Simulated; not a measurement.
K4Br2O:
Space group I4/mmm (No. 139); a = b = 5.142 Å, c = 16.524 Å, α = β = γ = 90.00°

```csv
atom,site,symmetry,x,y,z
K,4e,4mm,0.0000,0.0000,0.1544
K,4c,mmm.,0.0000,0.5000,0.0000
Br,4e,4mm,0.0000,0.0000,0.3559
O,2a,4/mmm,0.0000,0.0000,0.0000
```
(The calculation used a cell of 7 atoms; values per cell refer to that cell.)

This is the r²SCAN-relaxed structure.

Task: All from plane-wave PAW r²SCAN, unless another level is named. Estimate the Bader charges.

Result: K +0.79 to +0.83, Br -0.86, O -1.52 e.

The workflow started from a Materials Project entry (that database holds measured and hypothetical structures alike); the Crystallography Open Database files this formula in space group No. 139, but the cells were not matched. Its standing as an ambient phase is unchecked. The cell was relaxed with r²SCAN under the symmetry of its start; its stability against distortions is not shown here.

Potentials: the later of the program's two PAW sets.
